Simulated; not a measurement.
PdCl2:
```
CELL_PARAMETERS angstrom
      3.54609     0.00000     0.00000
      0.00000    10.50831     0.00000
      0.00000     0.00000     3.34665
ATOMIC_POSITIONS crystal
  Pd 0.00000 0.00000 0.50000
  Pd 0.50000 0.50000 0.00000
  Cl 0.63933 0.63926 0.50000
  Cl 0.36067 0.36074 0.50000
  Cl 0.86067 0.13926 0.00000
  Cl 0.13933 0.86074 0.00000
```

Relaxed with LDA. Independent-particle spectrum: no excitons, no local fields, no scissors shift; 0.1 eV broadening; ε₁ of the summed bands alone.

Problem. Tabulate the dielectric function from the unnamed program at the LDA level (PAW).

Solution. 

```tsv
E (eV)	ε₁ xx	ε₂ xx	ε₁ yy	ε₂ yy	ε₁ zz	ε₂ zz
0.0	4.91	0.00	8.62	0.00	9.45	0.00
0.4	4.98	0.00	8.85	0.00	9.61	0.00
0.8	5.29	0.00	9.75	0.00	10.21	0.00
1.2	6.60	1.26	13.38	1.61	12.08	0.66
1.6	4.36	2.15	12.01	9.62	13.54	5.20
2.0	3.60	1.60	0.69	7.37	7.26	4.44
2.4	3.67	0.78	2.82	2.61	8.98	3.94
2.8	4.03	0.36	4.31	1.96	10.17	2.86
3.2	4.55	0.20	5.10	1.85	17.52	5.38
3.6	5.12	0.42	5.78	1.78	9.81	27.43
4.0	6.40	0.32	7.52	3.62	-4.57	10.67
4.4	6.33	3.65	5.78	5.34	-1.67	5.37
4.8	4.84	3.30	5.08	4.92	0.17	5.29
5.2	5.67	3.11	6.54	7.06	0.32	4.79
5.6	3.18	7.23	1.75	7.61	0.15	3.08
6.0	1.54	4.53	-0.03	6.80	1.15	2.21
6.4	0.85	3.78	-0.09	3.32	3.49	2.61
6.8	0.88	1.88	1.12	2.44	2.08	5.39
7.2	1.85	1.16	1.55	2.42	1.37	5.35
7.6	2.58	1.40	2.33	2.02	0.20	2.44
8.0	2.71	1.69	2.61	2.87	2.12	2.38
8.4	2.73	1.54	2.82	2.84	1.81	2.85
8.8	3.29	1.72	2.45	3.07	2.57	3.65
9.2	3.04	1.81	2.25	3.75	1.34	4.02
9.6	3.96	1.84	2.13	3.66	1.51	3.85
10.0	4.45	3.08	2.87	4.49	1.67	4.07
10.4	2.97	4.67	0.23	4.58	1.14	3.78
10.8	2.41	4.23	0.71	3.19	1.07	3.94
11.2	1.76	4.08	1.65	3.17	0.62	4.12
11.6	1.49	3.79	1.64	3.69	0.15	3.22
12.0	0.94	4.37	1.30	4.57	1.11	3.31
```

Problem. From ε at 1.3 eV (xx: 5.92 + 2.10i), find n, k, the normal reflectivity and the absorption coefficient.

Solution. n = 2.47, k = 0.425, R = 19 %, α = 2kE/ħc = 56000 cm⁻¹.

With all bands, ε∞ without local fields is 5.09 (xx), 8.78 (yy), 9.59 (zz). DFPT, with local fields, gives 4.24 (xx), 7.06 (yy), 8.90 (zz).

Space group Pnnm. The workflow started from a Materials Project entry (that database holds measured and hypothetical structures alike); the Crystallography Open Database files this formula in space group No. 58, but the cells were not matched. Whether it is the stable phase at ambient conditions was not checked. The LDA relaxation kept the symmetry of its start; its stability against distortions is not shown here. The run is not spin-polarised. A crystal of weakly bound chains computed without a dispersion correction: the cell and the soft elastic constants depend strongly on that. Scalar-relativistic: spin–orbit coupling is off unless named, which matters more the heavier the elements.

Potentials: the later of the program's two PAW sets.
